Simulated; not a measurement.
# Field gradients of Y₂Be₂SiO₇ from run to run

Cell of run 1: an entry of the Crystallography Open Database (COD).

Space group P-42_1m (No. 113); a = 7.2810, c = 4.7550 Å.

| site | Wyckoff | site symmetry | x | y | z |
| --- | --- | --- | --- | --- | --- |
| Y | 4e | ..m | 0.8407 | 0.3407 | 0.5072 |
| Be | 4e | ..m | 0.6372 | 0.1372 | 0.9616 |
| Si | 2a | -4.. | 0.0000 | 0.0000 | 0.0000 |
| O11 | 4e | ..m | 0.6416 | 0.1416 | 0.2928 |
| O15 | 8f | 1 | 0.9183 | 0.8379 | 0.2005 |
| O23 | 2c | 2.mm | 0.0000 | 0.5000 | 0.1824 |

One atom of each set is listed.

Relaxed positions (PBE, cell held):

Y (0.8411, 0.3411, 0.5066)
Be (0.6372, 0.1372, 0.9592)
Si (0.0000, 0.0000, 0.0000)
O11 (0.6417, 0.1417, 0.2916)
O15 (0.9184, 0.8371, 0.2017)
O23 (0.0000, 0.5000, 0.1819)

All runs are DFT with the program (plane waves and PAW, scalar-relativistic unless spin–orbit coupling is named, Γ-centred meshes, Fermi–Dirac smearing where given) in this cell.

Run 1: PBE, atoms as given; 420 eV, 3×3×5 k-points, smearing 0.02 eV.
Run 2: PBE, atoms relaxed; 420 eV, 3×3×5 k-points, smearing 0.02 eV.
Run 3: r2SCAN, at the relaxed atoms; 500 eV, 3×3×5 k-points, smearing 0.02 eV.

```
run     Y V_zz (η)  O11 V_zz (η)  O15 V_zz (η)  O23 V_zz (η)
  1  -12.29 (0.15)   1.28 (0.30)   4.08 (0.34)  -0.68 (0.76)
  2  -12.15 (0.14)   1.34 (0.29)   4.26 (0.31)  -0.67 (0.68)
  3              ?             ?             ?             ?
```

V_zz in 10²¹ V/m²; 4 of the 6 sets of like atoms are followed.

Problem. Estimate the row of run 3.

Solution. Y: -12.39 (0.14); O11: 1.31 (0.38); O15: 4.17 (0.34); O23: 0.57 (0.79). It lies nearest to run 1, from whose tensors on these sites it differs by 0.17 at most (largest principal value of the difference, on O23). Taken one at a time, the functional (r2SCAN with its higher cutoff) moves the tensors on these sites by up to 0.26 (largest principal value of the change, on Y), the positions of the atoms (as given or relaxed) by 0.20 (O15). On some sites the largest principal value moves to another axis from run to run, and the sign of V_zz can flip with it. 

Without spin–orbit coupling (the program notes it for Y) the gradients can shift by some per cent, and by up to a factor of two, as the program warns. In runs 1, 3 the atoms aren't at the calculated equilibrium (largest force 0.29, 0.39 eV/Å).

Cost: 3 timed runs behind this (inputs of 24 atoms) took 16 to 41 s of wall time each, on one thread of Intel Xeon 6975P-C (Granite Rapids). Launch command: `dft run input.yaml --threads 1 --pin off --max-ram 2560MiB --backend cpu --events-out ev --progress --plain --runs-dir out`. The hosts were shared, so the times are rough. The program was a development build.
